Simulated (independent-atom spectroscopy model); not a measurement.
Model calculation of the refractive index n = 1 − δ + i β from Henke atomic scattering factors, independent atoms; the tables cover 30 eV to 30 keV.

The intended calculation: Dy₅In₄Pd₂, density 9.287 g/cm³, photon energy 8047.8 eV.

Task: This was typed. What does the program do?

```yaml
formula: Dy5In4Pd2
density: 9.287   # g/cm3
photon_energy: 8.0478   # eV
```

Result: It refuses the input: photon energy outside the tables. The energy was typed in keV where eV is read. The sound input gives δ = 2.286e-05 and β = 3.105e-06.
